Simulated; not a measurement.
According to the unnamed program at the PBEsol level (PAW), LaC in the rock salt structure (Fm-3m) relaxes to a = 5.350 Å. La has 6 nearest neighbours from 2.67 Å (octahedral); C has 6 nearest neighbours from 2.67 Å (octahedral). Against the elements it lies at 0.40 eV/atom, with no fitted shifts.

Electronic character: metallic (no gap). Gap from PBEsol with spin–orbit coupling: none (metallic).

The bulk modulus is 87.3 GPa. The relaxed-ion elastic constants in GPa are C11 = 33.9, C12 = 116, C44 = 44.2.

The start of the workflow was typed in or built on a structure type; neither database checked (COD, Materials Project) lists it. Its standing as an ambient phase is unchecked. Symmetry was held in the PBEsol relaxation. At this level the phase is dynamically unstable (imaginary phonons). Its formation energy is positive at this level, so the cell may be metastable or incomplete. As this level gives no gap, shear constants depend on the k-mesh and smearing (Fermi–Dirac, 0.1 eV here). On the denser mesh and wider smearing of the elastic run this cell carries a stress of 0.4 GPa. The references are the lowest solids computed at this level, not always the standard phases. Scalar-relativistic: spin–orbit coupling is off unless named, which matters more the heavier the elements.

Potentials: the earlier of the program's two PAW sets. The files were generated under PBE; for other functionals the program regenerates the frozen cores, and for LDA and PBEsol the local potential too.
